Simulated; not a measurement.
Two-dimensional MnN$_{4}$Si$_{2}$, first-principles data

MnN₄Si₂:
```yaml
crystal:
  lattice:
    - [2.91306, 0.00000, 0.00000]
    - [0.00000, 5.02386, 0.00000]
    - [0.00000, 0.00000, 40.00000]
  atoms:
    - { symbol: N, position: [0.50000, 0.16980, 0.58300] }
    - { symbol: Si, position: [0.00000, 0.33601, 0.57011] }
    - { symbol: N, position: [0.00000, 0.33396, 0.52645] }
    - { symbol: Mn, position: [0.00000, 0.00000, 0.50000] }
    - { symbol: N, position: [0.50000, 0.16604, 0.47355] }
    - { symbol: Si, position: [0.50000, 0.16399, 0.42989] }
    - { symbol: N, position: [0.00000, 0.33020, 0.41700] }
    - { symbol: N, position: [0.00000, 0.66980, 0.58300] }
    - { symbol: Si, position: [0.50000, 0.83601, 0.57011] }
    - { symbol: N, position: [0.50000, 0.83396, 0.52645] }
    - { symbol: Mn, position: [0.50000, 0.50000, 0.50000] }
    - { symbol: N, position: [0.00000, 0.66604, 0.47355] }
    - { symbol: Si, position: [0.00000, 0.66399, 0.42989] }
    - { symbol: N, position: [0.50000, 0.83020, 0.41700] }
```
The run is spin-polarised; directions of the spins, atom by atom: 0 0 0 ↑ 0 0 0 0 0 0 ↓ 0 0 0.
The layer is periodic in x and y and isolated along z.

Method: DFT-PBE with PAW potentials. Lattice and atoms are relaxed at this level; other levels are named.

**Structure**

* **In-plane lattice**: a = 2.913 Å, b = 5.024 Å
* **Distance between the outermost nuclei**: 6.64 Å

**Electronic structure**

* **Band gap**: 0.75 eV (indirect)
* **Valence-band maximum**: off the standard path, at k = (0.172, 0.219, 0.000)
* **Conduction-band minimum**: at Y
* **Ionisation potential (Kohn–Sham)**: 5.90 eV
* **Electron affinity (Kohn–Sham)**: 5.15 eV
* **Electron effective mass, in the valley at Y**: 0.22 along x, 17 along y (mₑ)
* **Hole effective mass, in the valley off the standard path, at k = (0.172, 0.219, 0.000)**: 1.5 along x, 1.1 along y (mₑ)

**Magnetism**

- Magnetic order = antiferromagnetic
- Net moment = 0.00 μB per atom

Space group C2/m (MA2Z4 (octahedral core, outer Z over the far inner Z)-type). The layer was typed in or built on a layer type; whether it exists free-standing was not checked. The cell was relaxed with PBE under the symmetry of its start, as lowered by the spin order; its stability against distortions is not shown here. Spin order of the final state: antiferromagnetic, chosen from 3 collinear starts compared on coarse meshes (ties went to the first, and starts can fall back to one state), not a proven ground state. No Hubbard U is applied. Point labels and valley counts follow the cell and symmetry of the run, lower than the named group.

Potentials: the later of the program's two PAW sets.
